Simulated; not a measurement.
Input:

Cu2WSe4:
```
Cu2WSe4
1.0
   -2.80177     2.80177     6.07016
    2.80177    -2.80177     6.07016
    2.80177     2.80177    -6.07016
Cu W Se
2 1 4
Cartesian
  2.80177   0.00000   0.00000
  0.00000   2.80177   0.00000
  0.00000   0.00000   0.00000
 -1.45053   1.45053   7.49044
  1.45053   1.45053   4.64989
  1.45053  -1.45053   7.49044
  1.35124   1.35124  -1.42028
```

This is the PBE-relaxed structure.

Task: All from the unnamed program at the PBE level (PAW), unless another level is named. Estimate the band gap.

Result: 1.24 eV (indirect).

Task: Predict the smallest direct gap on the standard path.

Result: 1.50 eV.

Task: And the formation energy from the elements (no fitted shifts)?

Result: -0.34 eV/atom.

Task: Predict the valence-band maximum.

Result: on the X–P line, 4 % of the way from X.

Task: Next, the conduction-band minimum?

Result: at Γ.

Space group I-42m. The workflow started from a Materials Project entry (that database holds measured and hypothetical structures alike); the Crystallography Open Database copy checked does not list it. Whether it is the stable phase at ambient conditions was not checked. The PBE relaxation kept the symmetry of its start; its stability against distortions is not shown here. The run is not spin-polarised. A crystal of weakly bound layers computed without a dispersion correction: the cell and the soft elastic constants depend strongly on that. The references are the lowest solids computed at this level, not always the standard phases. Spin–orbit coupling is left out wherever it is not named.

Potentials: the later of the program's two PAW sets.
